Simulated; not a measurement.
# Two runs on Hf

The cell is the one relaxed in the Materials Project (mp-103), not relaxed further here; entries there can be hypothetical. The listed cell was then made from it by scaling, straining or moving an atom.

First run: DFT, r2SCAN, PAW with the program's default frozen-core files, scalar-relativistic.

Command: `dft run input.yaml --threads 1 --pin off --max-ram 2048MiB --backend cpu --events-out ev --progress --plain --runs-dir out` The run took 16 s on 1 thread of Arm Neoverse V1, on a shared host, peak memory 0.51 GiB.

```yaml
crystal:
  lattice:
    - [3.2135268677, 0.0, 0.0]
    - [-1.6067634338, 2.7829959032, 0.0]
    - [0.0, 0.0, 5.0784534855]
  atoms:
    - { symbol: Hf, position: [0.3333333333, 0.6666666667, 0.25] }
    - { symbol: Hf, position: [0.6666666667, 0.3333333333, 0.75] }
kpoints:
  mp_grid: { grid: [12, 12, 7] }
scf:
  occupations: { method: fermi_dirac, width: 0.05 }
hamiltonian:
  xc: r2scan
  pseudopotentials: { kind: paw }
output:
  forces: true
  stress: true
  eigenvalues: true
  efg: { contact_densities: true }
```

Result: converged; pressure -1.68 GPa; no gap on the k mesh; 7 SCF iterations.

Spin–orbit coupling is left out, though it moves levels of the heavy atoms by tenths of an eV or more.

The input is then changed:

```diff
@@ -8,10 +8,10 @@
     - { symbol: Hf, position: [0.6666666667, 0.3333333333, 0.75] }
 kpoints:
-  mp_grid: { grid: [12, 12, 7] }
+  mp_grid: { grid: [8, 8, 5] }
 scf:
   occupations: { method: fermi_dirac, width: 0.05 }
 hamiltonian:
   xc: r2scan
-  pseudopotentials: { kind: paw }
+  pseudopotentials: { kind: paw_fr }
 output:
   forces: true
@@ -19,3 +19,6 @@
   eigenvalues: true
   efg: { contact_densities: true }
+magnetization:
+  noncollinear: true
+  spin_orbit: true
```

Task: Predict the outcome of the changed run.

Result: It converged; pressure -1.97 GPa; no gap on the k mesh; 9 SCF iterations.
